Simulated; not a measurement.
## Convex hull of La–Y–F

Computed with DFT PBE, scalar-relativistic, plane waves, PAW. All cells share a 420 eV cutoff and Γ-centred k meshes spaced at most about 0.3 Å⁻¹ (about 0.25 or finer for metals, 2π included). Spin is collinear in cells that carry moments; the others ran without spin or lost their moments.

Formation energies are uncorrected and refer to the elements' standard structures at the same level (F₂ as a molecule).

All energies are static (0 K, no zero-point motion). Kohn–Sham gaps at this level usually fall short of measured ones. In Y3F2 R-3m, Y4F3 P-42m, YF2 P-3m1, LaF4 Im-3m an odd number of electrons in the primitive cell allows no gap without spin; a larger cell or a magnetic state could open one. A magnetic state wasn't ruled out in cells without spin, among them Y3F2 R-3m, Y4F3 P-42m, YF2 P-3m1, LaF4 Im-3m. The magnetic state reached may not be the lowest.

Database cells and invented structures were relaxed alike (other known phases may be missing); the table has the lowest at each composition (cells that fell apart into unbonded atoms are left out).

```csv
phase,lowest structure,reached from,V (Å³/atom),ΔE_f (eV/atom),above hull (eV/atom),gap on mesh (eV),sum of site moments (μB/atom)
Y3F,P4/mmm (No. 123),Cu3Pd type (P4/mmm),27.4,-0.416,0.956,0.00,-
Y2F,P4/nmm (No. 129),ThAs2 type (P4/nmm),23.0,-1.489,0.339,0.00,-
Y3F2,R-3m (No. 166),anti-tetradymite type (R-3m),20.6,-1.725,0.469,0.00,-
Y4F3,P-42m (No. 111),Ti4H3 type (P-42m),22.3,-2.176,0.175,0.00,-
LaF,P6_3/mmc (No. 194),BaO type (P6_3/mmc),20.2,-2.379,0.380,0.00,-
YF,P4/nmm (No. 129),ordered vacancies on the anion sites of fluorite,19.8,-2.587,0.156,0.00,-
Y2F3,Pn-3m (No. 224),Mg3P2 type (Pn-3m),16.7,-3.026,0.265,0.00,-
LaF2,R-3m (No. 166),"a relaxed cell, shaken at random and relaxed again",17.2,-3.538,0.141,0.20,-
YF2,P-3m1 (No. 164),"a relaxed cell, shaken at random and relaxed again",16.8,-3.430,0.227,0.00,-
LaF3,P-3c1 (No. 165),a Materials Project cell,14.1,-4.139,0.000,6.09,-
YF3,Pnma (No. 62),a cell as deposited in COD,12.9,-4.114,0.000,7.62,-
LaF4,Im-3m (No. 229),"SiF4 type (I-43m), changed on relaxing",17.6,-3.129,0.182,0.00,-
YF4,Im-3m (No. 229),"SiF4 type (I-43m), changed on relaxing",14.6,-3.141,0.150,0.00,0.20
La3Y2F,P4/mmm (No. 123),MgSc3Ru2 type (P4/mmm),30.1,-0.567,0.353,0.00,-
```

On the hull of the phases computed: LaF3, YF3. The deepest is LaF3 at -4.139 eV/atom.

LaF2 in this cell would release 141 meV/atom by parting into 11.1 % La + 88.9 % LaF3 (shares of atoms). YF4 in this cell would release 150 meV/atom by parting into 20.0 % F₂ gas + 80.0 % YF3 (shares of atoms). YF in this cell would release 156 meV/atom by parting into 33.3 % Y + 66.7 % YF3 (shares of atoms). Some candidate types were left out of the draw beforehand, so a known form may be missing.
